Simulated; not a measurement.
According to DFT-PBEsol with PAW potentials, CuI in the wurtzite structure (P6_3mc) relaxes to a = 4.187 Å, c = 6.898 Å. Cu has 4 nearest neighbours from 2.57 Å (tetrahedral); I has 4 nearest neighbours from 2.57 Å (tetrahedral). Its formation energy from the elements is -0.11 eV/atom, with no fitted shifts.

The Kohn–Sham gap is 1.22 eV (direct). The valence maximum lies at Γ and the conduction minimum at Γ. The screened hybrid HSE06 puts the gap at 2.81 eV. Gap from PBEsol with spin–orbit coupling: 1.05 eV. The electron mass is 0.13, 0.15, 0.15 mₑ (principal values).

An equation-of-state fit gives a bulk modulus of 490 kbar. The relaxed-ion elastic constants in GPa are C11 = 71.9, C12 = 40.0, C13 = 32.5, C33 = 88.1, C44 = 13.8. The elastic constants imply a Debye temperature near 188 K. Perturbation theory gives ε∞ = 6.50 (xx = yy), 6.66 (zz). Born charges are Cu +0.95, I -0.95 e.

The first step of the workflow began from a Materials Project structure, measured or hypothetical; the Crystallography Open Database files this formula in space group No. 186, but the cells were not matched. It is not the phase usual at ambient conditions (space group No. 216). Symmetry was held in the PBEsol relaxation; its stability against distortions is not shown here. No spin polarisation was allowed. The references are the lowest solids computed at this level, not always the standard phases. Spin–orbit coupling is left out wherever it is not named.

Potentials: the later of the program's two PAW sets.
